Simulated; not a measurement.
Property card for two-dimensional Y$_{2}$CTe$_{2}$

Y$_{2}$CTe$_{2}$:
```yaml
crystal:
  lattice:
    - [3.64449, 0.00000, 0.00000]
    - [-1.82225, 3.15622, 0.00000]
    - [0.00000, 0.00000, 41.00000]
  atoms:
    - { symbol: Te, position: [0.33333, 0.66667, 0.40891] }
    - { symbol: Y, position: [0.66667, 0.33333, 0.46703] }
    - { symbol: C, position: [0.00000, 0.00000, 0.50000] }
    - { symbol: Y, position: [0.33333, 0.66667, 0.53297] }
    - { symbol: Te, position: [0.66667, 0.33333, 0.59109] }
```
Free-standing layer in the xy plane with vacuum along z and no interaction between images.

Method: the unnamed program at the r²SCAN+D4 level (PAW). Lattice and atoms are relaxed at this level; other levels are named.

Structure:

- In-plane lattice: a = 3.644 Å
- Distance between the outermost nuclei: 7.47 Å

Electronic structure:

Electronic character: metallic
Work function: 5.41 eV
Gap with spin–orbit coupling: none

Space group P-3m1 (M2XT2 MXene (fcc sites)-type). The layer was typed in or built on a layer type; whether it exists free-standing was not checked. Symmetry was held in the r²SCAN+D4 relaxation; whether a distortion lowers the energy is not shown. No spin polarisation was allowed. Spin–orbit coupling is left out wherever it is not named.

Potentials: the later of the program's two PAW sets.
